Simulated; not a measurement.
CdSe:
```yaml
crystal:
  lattice:
    - [0.00000, 2.78214, 2.78214]
    - [2.78214, 0.00000, 2.78214]
    - [2.78214, 2.78214, 0.00000]
  atoms:
    - { symbol: Cd, position: [0.00000, 0.00000, 0.00000] }
    - { symbol: Se, position: [0.50000, 0.50000, 0.50000] }
```

Relaxed with LDA (plane waves, PAW). Indices refer to the conventional cell of Fm-3m, a = b = c = 5.5643 Å, α = β = γ = 90.00°.

**Question.** Simulate the powder diffraction pattern (Ag Kα, λ = 0.560885 Å; lines above 1 %) up to 2θ = 30°.

**Answer.** Simulated powder pattern, Ag Kα, λ = 0.560885 Å (kinematic, ideal powder, no thermal factors, no anomalous dispersion; the 30 strongest lines at most, above 1 %, up to 2θ = 30°):

```tsv
2θ (°)	d (Å)	I/Imax (%)	hkl
10.02	3.213	6.2	(111)
11.57	2.782	100	(200)
16.39	1.967	78	(220)
19.25	1.678	3.1	(311)
20.11	1.606	29	(222)
23.26	1.391	14	(400)
25.38	1.277	1.2	(331)
26.05	1.244	39	(420)
28.59	1.136	28	(422)
```

This is a known high-pressure phase of the composition, computed here at zero pressure and temperature. The LDA relaxation kept the symmetry of its start; whether a distortion lowers the energy is not shown.

Potentials: the later of the program's two PAW sets.
